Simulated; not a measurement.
CmSe in the zincblende structure

Level of theory: DFT, PBE+U (U_eff = 4 eV on Cm 5f), scalar-relativistic, collinear spin; plane waves to 420 eV with PAW datasets, 8×8×8 k-mesh, Gaussian smearing of 0.05 eV; PAW files: the program's generated set soft_2.

```cif
data_structure
_symmetry_space_group_name_H-M 'P 1'
_symmetry_Int_Tables_number 1
_cell_length_a 4.6638
_cell_length_b 4.6638
_cell_length_c 4.6638
_cell_angle_alpha 60.000
_cell_angle_beta 60.000
_cell_angle_gamma 60.000
_cell_volume 71.73
loop_
_atom_site_label
_atom_site_type_symbol
_atom_site_fract_x
_atom_site_fract_y
_atom_site_fract_z
_atom_site_occupancy
Cm1 Cm 0.00000 0.00000 0.00000 1
Se1 Se 0.25000 0.25000 0.25000 1
```

This is a trial structure: such lanthanide and actinide compounds mostly take the rock-salt structure.

The geometry is fixed. Moments are started on Cm in several ways. q is the propagation vector of an order in a doubled cell, in units of this cell's reciprocal vectors; doubled cells take an equivalent mesh or are counted from a ferromagnetic run in the same cell, unless said otherwise. Energies count from the first row, the state in which the cell was relaxed.

The starts:
- ferromagnetic
- no spin polarisation
- antiparallel, q = (0, 0, 1/2)
- antiparallel, q = (0, 1/2, 1/2)

Problem. Which start ends lowest?

Solution. Lowest: antiparallel, q = (0, 0, 1/2), though «ferromagnetic» lies within 0.6 meV/atom, too near to part.

```json
{"start": "ferromagnetic", "largest typed moment (μB)": "7.00*", "ΔE (meV/atom)": "0.0", "gap on the mesh (eV)": "metal", "P (GPa)": "0.0", "final spin moments (μB)": "Cm 6.96; Se -0.05"}
{"start": "no spin polarisation", "largest typed moment (μB)": "0.00", "ΔE (meV/atom)": "3128.5", "gap on the mesh (eV)": "1.06", "P (GPa)": "1.6", "final spin moments (μB)": "none"}
{"start": "antiparallel, q = (0, 0, 1/2)", "largest typed moment (μB)": "7.00*", "ΔE (meV/atom)": "-0.6", "gap on the mesh (eV)": "metal", "P (GPa)": "-0.3", "final spin moments (μB)": "Cm 6.88, -6.88"}
{"start": "antiparallel, q = (0, 1/2, 1/2)", "largest typed moment (μB)": "7.00*", "ΔE (meV/atom)": "10.9", "gap on the mesh (eV)": "metal", "P (GPa)": "-0.7", "final spin moments (μB)": "Cm 6.85, -6.85"}
```

A star marks runs that didn't start from the typed moments alone: they went on from the state of an earlier run.

The program noted a lower state or an instability beside: antiparallel, q = (0, 1/2, 1/2). The lower rows of the table may be what it saw.

The atoms aren't at rest in: antiparallel, q = (0, 0, 1/2) (forces up to 0.11 eV/Å), so relaxing would lower that row.

The row without spin polarisation prices the pairing of the open shell's electrons, in one of several fillings that the shell can take under U, not a magnetic ordering energy.

Only orders that fit these small cells were tried, so the real crystal's order may be another.

 Scalar-relativistic only: spin–orbit splittings of the heavy atoms' levels are missing. Site moments are of spin, integrated over atomic spheres.

The open shells may stand above their lowest state.

Cost: 6 of the runs behind this (inputs of 2 to 4 atoms) needed 33 to 78 s of wall time each (median 52 s), on 2 threads (processor not recorded). The program was a development build.
